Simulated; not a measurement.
Input and command of a calculation (plane waves; scalar-relativistic PAW potentials unless the input names others):

```yaml
crystal:
  lattice:
    - [1.5665770663, 0.9044636909, 5.137193816]
    - [-1.5665770663, 0.9044636909, 5.137193816]
    - [0.0, -1.8089273819, 5.137193816]
  atoms:
    - { symbol: Hf, position: [0.0, 0.0, 0.0] }
    - { symbol: W, position: [0.5, 0.5, 0.5] }
    - { symbol: C, position: [0.2459481711, 0.2459481711, 0.2459481711] }
    - { symbol: C, position: [0.7540518289, 0.7540518289, 0.7540518289] }
basis:
  ecutwfc: 500
kpoints:
  mp_grid: { grid: [15, 15, 15] }
hamiltonian:
  xc: r2scan
scf:
  occupations: { method: fixed }
  max_iter: 60
output:
  forces: true
  eigenvalues: true
  stress: true
```

```bash
dft run input.yaml --threads 1 --pin off --max-ram 2560MiB --backend cpu --events-out ev --progress --plain --runs-dir out
```

Abridged log:
```
Basis set: ecut = 500 eV, 1105 PW (Γ), FFT grids on a1−a3, a2−a3, a3, exchange–correlation on 96×96×160 points (64 copies of the dense FFT grid, shifted against one another)
Bands: 29, of which v1, the nominal top of the filled ones, is band 24 counted from 1 (23 counted from 0)
Symmetry: 12 space group operations
k-points: 344 of 3375
SCF iter   1: F=—  HF=-26635.422706 eV  |F-HF|=—  |Δ(HF+E_count)|=         —  Δρ=1.40e-2  dr2=8.27e-2  dr2_τ=3.66e-1  ethr=1.77e-3  ⟨swp⟩=5.0  Hψ=39568  notcnv=0  defer=967
SCF iter   2: F=—  HF=-26635.533324 eV  |F-HF|=—  |Δ(HF+E_count)|=   1.11e-1  Δρ=9.83e-3  dr2=1.08e-1  dr2_τ=8.28e-3  ethr=1.72e-4  ⟨swp⟩=2.5  Hψ=21507  notcnv=0  defer=1030
SCF iter   3: F=—  HF=-26635.521993 eV  |F-HF|=—  |Δ(HF+E_count)|=   1.13e-2  Δρ=6.59e-3  dr2=3.20e-2  dr2_τ=2.61e-3  ethr=1.72e-4  ⟨swp⟩=2.4  Hψ=13411  notcnv=0  defer=1031
SCF iter   4: F=—  HF=-26635.519178 eV  |F-HF|=—  |Δ(HF+E_count)|=   2.81e-3  Δρ=3.18e-3  dr2=2.37e-3  dr2_τ=2.04e-4  ethr=6.66e-5  ⟨swp⟩=2.0  Hψ=12616  notcnv=0  defer=1032
SCF iter   5: F=—  HF=-26635.519772 eV  |F-HF|=—  |Δ(HF+E_count)|=   5.93e-4  Δρ=1.16e-3  dr2=3.87e-4  dr2_τ=4.38e-5  ethr=4.94e-6  ⟨swp⟩=2.5  Hψ=16430  notcnv=0  defer=1032
SCF iter   6: F=—  HF=-26635.519944 eV  |F-HF|=—  |Δ(HF+E_count)|=   1.72e-4  Δρ=2.78e-4  dr2=1.40e-5  dr2_τ=1.90e-6  ethr=8.05e-7  ⟨swp⟩=2.0  Hψ=15129  notcnv=0  defer=934
SCF iter   7: F=—  HF=-26635.519967 eV  |F-HF|=—  |Δ(HF+E_count)|=   2.30e-5  Δρ=8.22e-5  dr2=1.72e-6  dr2_τ=9.71e-8  ethr=2.91e-8  ⟨swp⟩=2.0  Hψ=17179  notcnv=0  defer=367
SCF iter   8: F=—  HF=-26635.519969 eV  |F-HF|=—  |Δ(HF+E_count)|=   2.62e-6  Δρ=2.57e-5  dr2=3.41e-7  dr2_τ=2.05e-8  ethr=3.59e-9  ⟨swp⟩=2.0  Hψ=17206  notcnv=0  defer=368
SCF iter   9: F=-26635.519969 eV  HF=-26635.519969 eV  |F-HF|=1.46e-8  |Δ(HF+E_count)|=   1.95e-8  Δρ=8.33e-6  dr2=3.47e-8  dr2_τ=6.38e-10  ethr=2.08e-10  ⟨swp⟩=10.8  Hψ=45652  notcnv=0
SCF 1 converged in 9 iterations: F = -26635.519969 eV  dr2 = 3.47e-8
SCF converged after 9 iterations
Free energy (F): -26635.519969 eV
Harris-Foulkes:  -26635.519969 eV  (|F-HF|=1.46e-8)
Internal energy: -26635.519969 eV  (E = F + TS)
E sigma→0 (E₀):  -26635.519969 eV
Fermi energy:    23.280787 eV
--- Forces (eV/Å), atoms counted from 1 ---
  atom   1  Hf     0.00000000     0.00000000     0.00000000
  atom   2  W      0.00000000     0.00000000     0.00000000
  atom   3  C      0.00000000     0.00000000    -0.22738792
  atom   4  C      0.00000000     0.00000000     0.22738792
--- Stress (GPa, compression-positive) ---
       10.901204       0.000000       0.000000
        0.000000      10.901204       0.000000
        0.000000       0.000000      11.409373
  P = ⅓ Tr σ = 11.0706 GPa (110.706 kbar)
```

Task: What should be changed?

Result: The fault is fixed occupations on a metal: they fill the same number of bands at every k-point, while the true filling differs from point to point (scf.occupations: {"method": "gaussian", "width": 0.1} → {"method": "fixed"}, the first being the value of the sound run). Setting it back cures it. The log, from which this was withheld above, says: «WARN: a fill by count may have filled part of one level: at k-index 284 the highest filled band, 21.630639 eV, and the lowest empty band, 21.630639 eV, stand 0.000e0 eV apart, within the solve's uncertainty, 3.162e-4 eV. If they are one level, whatever splits it, however little, can move the result. A smearing (`scf.occupations.method` with a `width`) well over the split that the run's distortions make …» The run converged all the same, with an energy at zero smearing 37.07 meV/atom above the reference's, pressure 11.07 GPa, largest force 0.227 eV/Å, no gap on the mesh, so convergence alone doesn't show that an input is right. A reference run on usual settings, whose relaxation ended at this geometry, converged, and the end of its own relaxation has pressure 10.20 GPa, largest force 0.009 eV/Å, no gap on the mesh (its cell was held, or driven to that pressure on purpose).

The run took 68 s on 1 thread of Arm Neoverse V1, with other jobs on the host, peak memory 0.74 GiB.